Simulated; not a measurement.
## Profile along the Rb–H line in RbH (rock salt)

RbH (rock salt)

```cif
data_H4Rb4
_chemical_formula_sum 'Rb4 H4'
_space_group_name_H-M_alt 'Fm-3m'
_space_group_IT_number 225
_space_group_name_Hall '-F 4 2 3'
_cell_length_a 6.00615
_cell_length_b 6.00615
_cell_length_c 6.00615
_cell_angle_alpha 90.000
_cell_angle_beta 90.000
_cell_angle_gamma 90.000
loop_
_atom_site_label
_atom_site_type_symbol
_atom_site_symmetry_multiplicity
_atom_site_Wyckoff_symbol
_atom_site_fract_x
_atom_site_fract_y
_atom_site_fract_z
_atom_site_occupancy
Rb1 Rb 4 b 0.50000 0.50000 0.50000 1
H1 H 4 a 0.00000 0.00000 0.00000 1
```
(The calculation used a cell of 2 atoms; values per cell refer to that cell.)

Fields along a shortest Rb–H line of a {110} plane (3.00 Å), from Rb to H, interpolated on the slice's grid (step about 0.2 Å). Method: r2SCAN (plane waves to 500 eV, PAW, scalar-relativistic). k mesh 10×10×10. These are valence fields of a PAW run, semicore shells included where kept as valence: close to a nucleus they are smooth pseudo fields. RbH was relaxed with its symmetry unable to fall.

| distance from Rb (Å) | valence electron density (e/Å³) | electron localisation function |
|---|---|---|
| 0.00 | 0.81 | x |
| 0.15 | 1.10 | x |
| 0.30 | 1.74 | x |
| 0.45 | 2.13 | x |
| 0.60 | 1.98 | 0.84 |
| 0.75 | 1.46 | 0.87 |
| 0.90 | 0.90 | 0.88 |
| 1.05 | 0.49 | 0.78 |
| 1.20 | 0.25 | 0.55 |
| 1.35 | 0.13 | 0.28 |
| 1.50 | 0.08 | 0.06 |
| 1.65 | 0.07 | 0.06 |
| 1.80 | 0.07 | 0.22 |
| 1.95 | 0.09 | 0.68 |
| 2.10 | 0.14 | 0.95 |
| 2.25 | 0.21 | 1.00 |
| 2.40 | 0.32 | 1.00 |
| 2.55 | 0.52 | x |
| 2.70 | 0.87 | x |
| 2.85 | 1.41 | x |
| 3.00 | 1.77 | x |

x: too close to a nucleus for the ELF to mean much.

Density on the Rb–H line (3.00 Å) at its density minimum, 1.7 Å from Rb: 0.07 e/Å³. ELF at that point: 0.1. Character of the Rb–H contact (rough rule: ELF there above 0.7 covalent, below 0.2 ionic, polar between): closed-shell (ionic).
